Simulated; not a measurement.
### Question
Each is relaxed and computed with an electronic-structure code at the PBEsol level (PAW). Which is the only one with a gap?
A. RuC, R-3m (Ru on 6c, C on 6c)
B. MgZnO2, R-3m (Mg on 3a, Zn on 3b, O on 6c)
C. SiGe, R-3m (Ge on 3a, Si on 3b)
D. MgB2, MoSi2 or CaC2 type

### Answer
B, MgZnO2, R-3m (Mg on 3a, Zn on 3b, O on 6c). MgZnO2: gap 2.58 eV (indirect); RuC: metal; MgB2: metal; SiGe: metal. Constructed cells (a structure type filled with these elements, in neither database checked): MgB2, MoSi2 or CaC2 type. Typed or built starts, not in the databases checked: SiGe, R-3m (Ge on 3a, Si on 3b). Not the usual ambient phase: MgB2, MoSi2 or CaC2 type; SiGe, R-3m (Ge on 3a, Si on 3b), a hypothetical cell unlike the diamond-like, semiconducting alloy. Standing as an ambient phase not checked: MgZnO2, R-3m (Mg on 3a, Zn on 3b, O on 6c); RuC, R-3m (Ru on 6c, C on 6c). Perhaps ordered models of mixed-site phases: MgZnO2, R-3m (Mg on 3a, Zn on 3b, O on 6c). Unstable at this level (imaginary modes at Γ): MgB2, MoSi2 or CaC2 type; SiGe, R-3m (Ge on 3a, Si on 3b). All cells were relaxed under the symmetry of their starts (and spin orders); stability against distortions was not tested throughout. Rows with no word on spin ran without spin polarisation. Scalar-relativistic: spin–orbit coupling is off unless named, which matters more the heavier the elements.

Potentials: the later of the program's two PAW sets.
